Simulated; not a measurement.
Screening note. An acoustic mirror alternates quarter-wave layers of high and low impedance; the larger the ratio, the fewer layers.

The yardstick is bcc W. Each row is paired with the reference. Frequency 2 GHz, 3 pairs, polycrystalline averages.

Where the numbers come from: density: PBE, relaxed cell; longitudinal speed: PBE, elastic tensor, Hill average.

Started from generated or typed cells, with no claim that the phase is known: 4H-BeO. Runs started from generated or typed cells of the structure named: bcc W; CaF2. Run without spin polarisation: FeS2. Spin–orbit coupling is left out unless named.

Model: Z = ρ v_l; layer = v_l/4f; ratio = larger Z over smaller Z; isolation ≈ 20 × 3 × log₁₀(ratio), up to a constant set by the substrate.

```
crystal           density (g/cm³)  v_l (km/s)  impedance (MRayl)  quarter wave (nm)  impedance ratio  isolation (dB)
----------------  ---------------  ----------  -----------------  -----------------  ---------------  --------------
bcc W, reference            18.92        5.14              97.25                643            1.000               0
4H-BeO                       2.96       11.82                ___                ___              ___             ___
FeS2 (Pnnm)                  4.90        8.07              39.54               1010            2.460              23
CaF2 (fluorite)              3.10        6.43                ___                ___              ___             ___
```

Problem. Some entries are withheld; supply them.

Solution. 
- 4H-BeO: Z = 2.96 × 11.82 = 34.99 MRayl; quarter wave: 11.82 km/s/(4 × 2 GHz) = 1480 nm; impedance ratio: larger of 34.99/97.25 and its inverse = 2.779; isolation: 20 × 3 × log₁₀(2.779) = 27 dB.
- CaF2: Z = 3.10 × 6.43 = 19.93 MRayl; quarter wave: 6.43 km/s/(4 × 2 GHz) = 804 nm; impedance ratio: larger of 19.93/97.25 and its inverse = 4.880; isolation: 20 × 3 × log₁₀(4.880) = 41 dB.

Ranking by impedance ratio, highest first: CaF2 (4.880 ± 0.31), 4H-BeO (2.779 ± 0.18), FeS2 (2.460 ± 0.16). The ± follows from allowances picked for this note (density 4 %, longitudinal speed 5 %), carried to first order and added in quadrature, each row's own inputs moving alone; ≈ joins neighbours closer than their two ± added in quadrature.

Sputtered films are textured or amorphous and softer than these crystals; shear waves need a mirror of their own. Where several phases of a formula are at hand, those over 0.1 eV/atom above the lowest were not drawn (by r²SCAN where it compared them, else by the largest value; a layered or molecular lowest phase counts only with a dispersion term); other phases could lie lower still. Rows are a sample by related chemistry or structure, familiar materials first, kept where one row at least reaches a ratio of 2.5. Limits of the draw: impedance over 8 MRayl; for moduli and speeds, an anisotropy index under 2.5, no layered crystals; no unfamiliar magnets, and cubic perovskites only if shown or known to be stable. As a rule kept out of such tables: 4f compounds, open-shell compounds run without a Hubbard term, cells found unstable in the tests at hand, cells close to a higher symmetry, and runs set to a pressure or over 12 % in volume from the crystal's fullest run.
